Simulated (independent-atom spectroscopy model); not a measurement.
# X-ray reflectivity of InP / MgO

Simulated: specular X-ray reflectivity by Parratt recursion with Névot-Croce roughness and Henke factors; no beam divergence or background; θ is the grazing angle of incidence, not 2θ. Photon energy 8047.8 eV; layers from the top.

```
layer  density (g/cm³)  thickness (nm)  roughness of its top (nm)
  InP             4.28            3.54                       0.66
  MgO             3.58       substrate                        0.2
```

(θ (°), log₁₀ R): (0.100, -0.02), (0.150, -0.04), (0.200, -0.05), (0.250, -0.08), (0.300, -0.82), (0.350, -1.34), (0.400, -1.67), (0.450, -1.93), (0.500, -2.15), (0.550, -2.33), (0.600, -2.50), (0.650, -2.66), (0.700, -2.81), (0.750, -2.95), (0.800, -3.09), (0.850, -3.23), (0.900, -3.37), (0.950, -3.51), (1.000, -3.65), (1.050, -3.80), (1.100, -3.95), (1.150, -4.10), (1.200, -4.26), (1.250, -4.41), (1.300, -4.57), (1.350, -4.73), (1.400, -4.88), (1.450, -5.02), (1.500, -5.14), (1.550, -5.24), (1.600, -5.32), (1.650, -5.38), (1.700, -5.44), (1.750, -5.49), (1.800, -5.54), (1.850, -5.60), (1.900, -5.66), (1.950, -5.73), (2.000, -5.81), (2.050, -5.90), (2.100, -6.00), (2.150, -6.11), (2.200, -6.24), (2.250, -6.38), (2.300, -6.53), (2.350, -6.71), (2.400, -6.91), (2.450, -7.15), (2.500, -7.42), (2.550, -7.74)

The reflectivity stays below one half from 0.3° on. Away from its ends the grid shows no minima deeper than 0.02 in log₁₀ R, and log₁₀ R is -7.7 at 2.55°.
